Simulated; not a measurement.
Crystals of one structure type (rock salt) and one family of elements, relaxed and computed with PBEsol (plane waves, PAW).

```
crystal  V (Å³/atom)  K_Hill (GPa)
-------  -----------  ------------
BP              9.86           171
GaP            16.46          99.8
AlAs           18.05          89.2
GaAs           18.65          82.0
InAs           22.57          71.5
GaSb           23.10             ?
```

### Question
Fit a straight line to ln K against ln V and predict the withheld value.

### Answer
Least squares on the 5 shown rows: ln K = -1.08 × ln V + (7.612), with a scatter of 2 %. For GaSb this gives 68.1. The run itself gave 64.8, below the line by more than the typical scatter. GaAs, one of the fitted rows, lies almost as far below it, so five rows are too few to call this a real departure from the trend.

Typed or built starts, not in the databases checked: BP, rock salt; GaP, rock salt; GaAs, rock salt; GaSb, rock salt. Not the usual ambient phase: BP, rock salt; GaP, rock salt; AlAs, rock salt; GaAs, rock salt; InAs, rock salt; GaSb, rock salt. All cells were relaxed under the symmetry of their starts (and spin orders); stability against distortions was not tested throughout. Scalar-relativistic: spin–orbit coupling is off unless named, which matters more the heavier the elements.

Potentials: the later of the program's two PAW sets.
